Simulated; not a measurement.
CaS (rock salt, space group No. 225), a = 5.696 Å, b = 5.696 Å, c = 5.696 Å, α = 90.00°, β = 90.00°, γ = 90.00°; the cell used has 2 atoms.

Relaxed with r²SCAN. Independent-particle spectrum: no excitons, no local fields, no scissors shift; 0.1 eV broadening; ε₁ of the summed bands alone.

**Question.** Tabulate the dielectric function from the unnamed program at the r²SCAN level (PAW).

**Answer.** 

```csv
E (eV),ε₁ xx,ε₂ xx
0.0,4.83,0.00
0.3,4.84,0.00
0.6,4.86,0.00
0.9,4.91,0.00
1.2,4.97,0.00
1.5,5.06,0.00
1.8,5.17,0.00
2.1,5.32,0.00
2.4,5.51,0.00
2.7,5.77,0.00
3.0,6.14,0.00
3.3,6.71,0.00
3.6,8.12,0.32
3.9,8.26,2.31
4.2,7.77,3.20
4.5,7.46,3.91
4.8,6.67,4.60
5.1,6.36,4.75
5.4,6.25,5.44
5.7,5.46,5.98
6.0,4.84,6.24
6.3,4.30,6.49
6.6,3.82,7.00
6.9,2.12,7.23
7.2,1.85,6.29
7.5,1.78,6.40
7.8,0.69,6.39
8.1,0.44,6.80
8.4,-0.79,6.56
8.7,-2.08,4.99
9.0,-1.96,3.82
9.3,-1.24,3.33
9.6,-1.72,3.17
9.9,-1.80,2.42
10.2,-1.40,1.65
10.5,-0.55,1.13
10.8,-0.08,1.58
11.1,0.03,1.67
11.4,0.05,1.73
11.7,0.49,1.64
12.0,0.03,2.42
```

**Question.** From ε at 3.9 eV (xx: 8.26 + 2.31i), find n, k, the normal reflectivity and the absorption coefficient.

**Answer.** n = 2.90, k = 0.398, R = 25 %, α = 2kE/ħc = 160000 cm⁻¹.

With all bands, ε∞ without local fields is 4.85. DFPT, with local fields, gives 4.59.

Space group Fm-3m (rock salt). The cell was relaxed with r²SCAN under the symmetry of its start; phonons on a q-mesh show no instability.

Potentials: the later of the program's two PAW sets.
